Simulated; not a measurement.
In PBE in a plane-wave PAW code, Na$_{2}$CO$_{3}$ in the hexagonal phase (P6_3/mmc; Na on 2c, Na on 2a, C on 2d, O on 6h) relaxes to a = 5.276 Å, c = 6.354 Å. Na on 2a has 6 nearest neighbours from 2.36 Å (octahedral); C has 3 nearest neighbours from 1.30 Å (trigonal planar). Against the elements it lies at -1.70 eV/atom, with no fitted shifts.

The Kohn–Sham gap is 3.19 eV (direct). The valence maximum lies at Γ and the conduction minimum at Γ. Electrons at the band edge weigh 0.61 mₑ (isotropic). The hole mass is 1.5, 1.5, 16 mₑ (principal values).

An equation-of-state fit gives a bulk modulus of 383 kbar.

The workflow started from a Materials Project entry (that database holds measured and hypothetical structures alike); the Crystallography Open Database copy checked does not list it. COD files the formula under space group No. 12. Whether it is the stable phase at ambient conditions was not checked. The PBE relaxation kept the symmetry of its start; its stability against distortions is not shown here. The references are the lowest solids computed at this level, not always the standard phases (solids in place of the gases).

Potentials: the later of the program's two PAW sets.
